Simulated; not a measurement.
Input file for the program:

Input:
```yaml
crystal:
  lattice:
    - [2.8152556645, 0.0, 0.0]
    - [-1.4076278323, 2.4380829236, 0.0]
    - [0.0, 0.0, 5.606572211]
  atoms:
    - { symbol: Mo, position: [0.0, 0.0, 0.0] }
    - { symbol: Mo, position: [0.0, 0.0, 0.5] }
    - { symbol: N, position: [0.6666666667, 0.3333333333, 0.25] }
    - { symbol: N, position: [0.3333333333, 0.6666666667, 0.75] }
kpoints:
  mp_grid: { grid: [17, 17, 8] }
  band_path:
    path:
      - [[0.0, 0.0, 0.0], [0.5, 0.0, 0.0], [0.3333333333, 0.3333333333, 0.0], [0.0, 0.0, 0.0], [0.0, 0.0, 0.5], [0.5, 0.0, 0.5], [0.3333333333, 0.3333333333, 0.5], [0.0, 0.0, 0.5]]  # Γ-M-K-Γ-A-L-H-A
      - [[0.5, 0.0, 0.5], [0.5, 0.0, 0.0]]  # L-M
      - [[0.3333333333, 0.3333333333, 0.5], [0.3333333333, 0.3333333333, 0.0]]  # H-K
    npoints: 12
basis: { xc_grid: 2 }
hamiltonian:
  xc: lda
  pseudopotentials: { paw: { folder: ./paw }, kind: paw }
scf:
  n_extra_bands: 8
  convergence: { dr2_threshold: 0.0000000001 }
  occupations: { method: gaussian, width: 0.05 }
checkpoint: { write: metal.run }
output:
  forces: true
  stress: true
  eigenvalues: true
  cutoff_correction: 700 eV
  dos:
    e_range: [-15.0, 12.0]
    de: 0.05
    nscf_kmesh: { grid: [25, 25, 11] }
    projected: { site_lists: { cell: [Mo, N] } }
```

Output (shortened):

```
Pseudopotential: Mo, paw, valence charge 14
Pseudopotential: N, paw, valence charge 5
Functional definition: SPW92
Crystal: 4 atoms, lattice volume = 38.483 Å³
Basis set: ecut = 420 eV, 775 PW (Γ), exchange–correlation on 40×40×80 points (8 copies of the dense FFT grid, shifted against one another)
Bands: 27, of which v1, the nominal top of the filled ones, is band 19 counted from 1 (18 counted from 0)
Symmetry: 24 space group operations
Space group: P63/mmc (ITA 194), of the structure as read, at distance tolerance 3.4e-5 Å
k-points: 165 of 2312
SCF iter   1: F=—  HF=-10438.619664 eV  |F-HF|=—  |Δ(HF+E_count)|=         —  Δρ=1.44e-1  dr2=9.77e0  ethr=3.10e-3  ⟨swp⟩=5.7  Hψ=19050  notcnv=0  defer=15
preconditioner: auto → Kerker (q_TF=auto, 2.723 Å⁻¹)
SCF iter   2: F=—  HF=-10436.870651 eV  |F-HF|=—  |Δ(HF+E_count)|=    1.75e0  Δρ=7.77e-2  dr2=2.89e0  ethr=3.10e-3  ⟨swp⟩=2.3  Hψ=8287  notcnv=0  defer=194
SCF iter   3: F=—  HF=-10436.145324 eV  |F-HF|=—  |Δ(HF+E_count)|=   7.25e-1  Δρ=1.09e-2  dr2=1.70e-2  ethr=3.10e-3  ⟨swp⟩=2.3  Hψ=7213  notcnv=0  defer=193
SCF iter   4: F=—  HF=-10436.143059 eV  |F-HF|=—  |Δ(HF+E_count)|=   2.26e-3  Δρ=2.68e-3  dr2=3.73e-3  ethr=4.47e-5  ⟨swp⟩=2.5  Hψ=9019  notcnv=0  defer=193
SCF iter   5: F=—  HF=-10436.142236 eV  |F-HF|=—  |Δ(HF+E_count)|=   8.23e-4  Δρ=3.35e-4  dr2=2.84e-5  ethr=9.83e-6  ⟨swp⟩=2.3  Hψ=5783  notcnv=0  defer=193
SCF iter   6: F=—  HF=-10436.142231 eV  |F-HF|=—  |Δ(HF+E_count)|=   5.27e-6  Δρ=9.97e-5  dr2=5.26e-6  ethr=7.46e-8  ⟨swp⟩=2.2  Hψ=7114  notcnv=0  defer=193
SCF iter   7: F=—  HF=-10436.142228 eV  |F-HF|=—  |Δ(HF+E_count)|=   2.56e-6  Δρ=1.30e-5  dr2=5.87e-8  ethr=1.38e-8  ⟨swp⟩=2.3  Hψ=6021  notcnv=0  defer=193
SCF iter   8: F=—  HF=-10436.142229 eV  |F-HF|=—  |Δ(HF+E_count)|=   9.47e-7  Δρ=2.43e-6  dr2=2.06e-9  ethr=1.54e-10  ⟨swp⟩=2.5  Hψ=6853  notcnv=0  defer=193
SCF iter  10: F=-10436.142229 eV  HF=-10436.142229 eV  |F-HF|=7.28e-12  |Δ(HF+E_count)|=  6.18e-11  Δρ=1.01e-7  dr2=3.19e-12  ethr=1.00e-12  ⟨swp⟩=4.0  Hψ=13243  notcnv=0
SCF 1 converged in 10 iterations: F = -10436.142229 eV  dr2 = 3.19e-12
NSCF: frozen V_eff on 111 k-points
NSCF: frozen V_eff on 390 k-points
SCF converged after 10 iterations
Free energy (F): -10436.142229 eV
Harris-Foulkes:  -10436.142229 eV  (|F-HF|=7.28e-12)
Internal energy: -10436.139974 eV  (E = F + TS)
E sigma→0 (E₀):  -10436.141101 eV
Entropy (-TS):   -0.002255 eV (-0.564 meV/atom)
Estimated correction to a cutoff of 700 eV: -0.008217 eV
Fermi energy:    21.711448 eV
--- Per-component energies (eV) ---
  E_band       = -7.264223
  E_kinetic    = 1110.627871
  E_local      = -1634.978448  (includes V_loc(G=0)·N_el)
  E_nonlocal   = 378.700162
  E_hartree    = 549.524124
  E_xc         = -471.287662
  E_vxc        = -592.813984  (∫ρ·V_xc dr)
  E_paw        = -6436.958868  (= ΣΔE_a)
  E_vpaw       = -367.849823  (= ΣTr[D̂ρ^β])
  E_aug_tail   = 0.001743  (compensation charges beyond the density's cutoff)
  E_ewald      = -3932.874615
  E_core_change = 1.105719  (= ΣΔE_core)
  E_smearing   = -0.002255  (= −TS)
  E_closure    = 0.000000  (closes the sum)
  Σ components = -10436.142229   (vs F -10436.142229, Δ=0.00e0)
  [band-id]    e_kinetic+e_local+e_nonlocal+2·e_hartree+e_vxc+e_vpaw+e_augmentation_tail = -7.264230   (vs E_band -7.264223, Δ=-6.70e-6)
--- Forces (eV/Å), atoms counted from 1 ---
  atom   1  Mo     0.00000000     0.00000000     0.00000000
  atom   2  Mo     0.00000000     0.00000000     0.00000000
  atom   3  N      0.00000000     0.00000000     0.00000000
  atom   4  N      0.00000000     0.00000000     0.00000000
  max |Σ_I F_I| component: 3.70e-17 eV/Å
--- Stress (GPa, compression-positive) ---
       -0.002817       0.000000       0.000000
        0.000000      -0.002817       0.000000
        0.000000       0.000000       0.003884
  P = ⅓ Tr σ = -0.0006 GPa (-0.006 kbar)
--- Band table (eV; the first three rows and the last of 165) ---
  k-point 0: bands = ["-40.2689", "-40.1705", "-15.1332", "-14.1555", "-13.8128", "-13.8128", "-13.7286", "-13.7286", "3.9868", "6.3651", "12.5531", "15.7531", "15.7531", "16.2447", "17.9261", "19.3967", "19.3967", "19.7947", "19.7947", "20.4465", "20.4465", …
  k-point 1: bands = ["-40.2651", "-40.1743", "-15.0983", "-14.1953", "-13.8096", "-13.8096", "-13.7318", "-13.7318", "4.0645", "6.2495", "12.7039", "15.8220", "15.8220", "16.0835", "18.0774", "18.7892", "18.7892", "20.3700", "20.3700", "20.4951", "20.4951", …
  k-point 2: bands = ["-40.2546", "-40.1851", "-14.9981", "-14.3076", "-13.8006", "-13.8006", "-13.7410", "-13.7410", "4.2886", "5.9397", "13.1173", "15.6558", "16.0273", "16.0273", "18.0583", "18.0583", "18.4978", "20.6333", "20.6333", "20.9273", "20.9273", …
  k-point 164: bands = ["-40.0283", "-40.0283", "-14.6578", "-14.6578", "-14.5101", "-14.5101", "-14.3761", "-14.3761", "6.1578", "6.1578", "13.5486", "13.5486", "15.1406", "15.1406", "15.7670", "15.7670", "19.9381", "19.9381", "22.8845", "22.8845", …
```

Cost: around 17 core-seconds (rough) on shared cores.

Space group P6_3/mmc (NiAs type). The first step of the workflow began from a Materials Project structure, measured or hypothetical; the Crystallography Open Database copy checked does not list it. COD files the formula under space group No. 186, so this cell is another polymorph or a model. Its standing as an ambient phase is unchecked. Symmetry was held in the LDA relaxation; of distortions, only those at the zone centre were tested. The run is not spin-polarised. Spin–orbit coupling is left out wherever it is not named.

Potentials: the earlier of the program's two PAW sets. The files were generated under PBE; for other functionals the program regenerates the frozen cores, and for LDA and PBEsol the local potential too.

The program is a plane-wave DFT code.
